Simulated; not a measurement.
Simulated powder pattern, Cu Kα, λ = 1.54184 Å (kinematic, ideal powder, no thermal factors, no anomalous dispersion; the 30 strongest lines at most, above 1 %, up to 2θ = 90°):

```csv
2θ (°),I/Imax (%)
26.88,100
44.61,75
52.86,45
64.93,12
71.60,18
82.21,24
88.42,14
```

The pattern belongs to a structure relaxed with PBE (plane waves, PAW).

### Question
Which compound is it?
A) GaBi, rock salt
B) GaAs, zinc blende
C) InAs, CsCl type
D) BeTe, zinc blende

### Answer
B, GaAs, zinc blende

### Question
Give the lattice parameters.

### Answer
a = 5.745 Å.

Space group F-43m (zinc blende). The PBE relaxation kept the symmetry of its start.

Potentials: the later of the program's two PAW sets.
